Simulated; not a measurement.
**Question.** Free-standing sheets of Hf2CO2, M2XT2 MXene (fcc sites)-type layer and Cr2CF2, M2XT2 MXene (fcc sites)-type layer are relaxed with plane-wave PAW PBE. Aligned at the vacuum level, what band offsets and what type of junction result?

**Answer.** Hf2CO2: VBM -5.34, CBM -4.35 eV; Cr2CF2: VBM -6.24, CBM -5.07 eV. Valence offset 0.90 eV (Hf2CO2 higher), conduction offset 0.72 eV (Cr2CF2 lower): type II (staggered).

Mismatch of the primitive lattice constants: 3.274 against 3.039 Å, 7.7 %.

Natural alignment of Kohn–Sham levels: no interface dipole, strain or quasiparticle shift.

Spin orders computed, not proven ground states: Cr2CF2, M2XT2 MXene (fcc sites)-type layer antiferromagnetic. All cells were relaxed under the symmetry of their starts (and spin orders); stability against distortions was not tested throughout. Rows with no word on spin ran without spin polarisation. No Hubbard U is applied. Spin–orbit coupling is left out wherever it is not named. Constructed layers (a layer type filled with these elements): Hf2CO2, M2XT2 MXene (fcc sites)-type layer; Cr2CF2, M2XT2 MXene (fcc sites)-type layer.

Potentials: the later of the program's two PAW sets.

Edges and masses are those of Kohn–Sham bands, whose gap is no quasiparticle gap.
